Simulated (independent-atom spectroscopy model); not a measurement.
**X-ray reflectivity of WSe₂ / IrO₂ / SiC**

Model calculation of the specular X-ray reflectivity by Parratt recursion with Névot-Croce roughness and Henke factors; no beam divergence or background; θ is the grazing angle of incidence, not 2θ. Photon energy 10000 eV; layers from the top.

| layer | density (g/cm³) | thickness (nm) | roughness of its top (nm) |
| --- | --- | --- | --- |
| WSe₂ | 9.19 | 13.6 | 0.41 |
| IrO₂ | 11.03 | 8.39 | 0.81 |
| SiC | 3.21 | substrate | 0.42 |

```
θ (°)  log₁₀ R
 0.09    -0.01
 0.13    -0.02
 0.17    -0.03
 0.21    -0.04
 0.25    -0.05
 0.29    -0.10
 0.33    -0.42
 0.37    -1.00
 0.41    -0.84
 0.45    -2.00
 0.49    -1.78
 0.53    -1.72
 0.57    -2.72
 0.61    -2.18
 0.65    -1.97
 0.69    -2.49
 0.73    -3.78
 0.77    -2.50
 0.81    -2.50
 0.85    -3.18
 0.89    -3.47
 0.93    -2.89
 0.97    -3.07
 1.01    -4.25
 1.05    -3.48
 1.09    -3.12
 1.13    -3.37
 1.17    -4.62
 1.21    -3.85
 1.25    -3.52
 1.29    -3.82
 1.33    -5.01
 1.37    -4.03
 1.41    -3.80
 1.45    -4.17
 1.49    -5.62
 1.53    -4.29
 1.57    -4.09
 1.61    -4.47
 1.65    -5.74
```

The reflectivity stays below one half from 0.33° on. Away from its ends the grid shows 9 minima deeper than 0.02 in log₁₀ R, and log₁₀ R is -5.7 at 1.65°.
